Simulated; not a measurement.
YBrO:
```xyz
6
Lattice="3.8333 0.0000 0.0000 0.0000 3.8333 0.0000 0.0000 0.0000 8.3628" Properties=species:S:1:pos:R:3 pbc="T T T"
Y      0.0000     1.9166     1.1258
Y      1.9166     0.0000     7.2370
Br     0.0000     1.9166     5.5967
Br     1.9166     0.0000     2.7662
O      0.0000     0.0000     0.0000
O      1.9166     1.9166     0.0000
```

Relaxed with r²SCAN+D4. Special points in fractions of this cell's reciprocal vectors: Γ (0.000, 0.000, 0.000); X (0.000, 0.500, 0.000); M (0.500, 0.500, 0.000); Z (0.000, 0.000, 0.500); R (0.000, 0.500, 0.500); A (0.500, 0.500, 0.500).

Q: List the band energies nearest the valence-band maximum at these points for DFT-r²SCAN+D4 with PAW potentials.

A: In eV from the valence-band maximum; about four levels below and three above (degenerate sets whole), none deeper than 8.9 eV; points with the same levels are listed once.

```tsv
k	below	above
Γ	-0.91 -0.91 -0.11 -0.11 0.00	5.01 5.31 5.64
X	-0.93 -0.93 -0.55 -0.55	5.89 5.89 6.04 6.04
M	-0.94 -0.94 -0.87 -0.87	5.32 5.32 6.63 6.63
Z	-0.57 -0.57 -0.31 -0.31	5.34 5.36 5.76
R	-0.69 -0.69 -0.54 -0.54	5.87 5.87 6.24 6.24
A	-0.94 -0.94 -0.81 -0.81	5.61 5.61 6.60 6.60
```

Space group P4/nmm. The workflow started from a Materials Project entry (that database holds measured and hypothetical structures alike); the Crystallography Open Database copy checked does not list it. Whether it is the stable phase at ambient conditions was not checked. The cell was relaxed with r²SCAN+D4 under the symmetry of its start; its stability against distortions is not shown here. No spin polarisation was allowed. Scalar-relativistic: spin–orbit coupling is off unless named, which matters more the heavier the elements.

Potentials: the later of the program's two PAW sets.
